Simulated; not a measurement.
Here is the system:

SnO:
```
CELL_PARAMETERS angstrom
      3.26385     0.00000     0.00000
      0.00000     3.26385     0.00000
      0.00000     0.00000     6.34286
ATOMIC_POSITIONS crystal
  Sn 0.00000 0.50000 0.00000
  Sn 0.50000 0.00000 0.50000
  O  0.00000 0.00000 0.25000
  O  0.00000 0.00000 0.75000
```

This is the PBE-relaxed structure.

Question: All from DFT-PBE with PAW potentials, unless another level is named. Give the electronic character.

Answer: metallic (no gap).

Question: Predict the density of states at the Fermi level.

Answer: 0.04 states/eV per atom (mean over ±0.08 eV).

Question: Give the formation energy from the elements (no fitted shifts).

Answer: -0.93 eV/atom.

Space group P4_2/mmc. The cell is a constructed one: a structure type filled with these elements; neither database checked (COD, Materials Project) lists it. It is not the phase usual at ambient conditions (space group No. 129). Symmetry was held in the PBE relaxation; its stability against distortions is not shown here. A small band overlap can be real or an error of a semilocal functional. The references are the lowest solids computed at this level, not always the standard phases (solids in place of the gases). Scalar-relativistic: spin–orbit coupling is off unless named, which matters more the heavier the elements.

Potentials: the later of the program's two PAW sets.
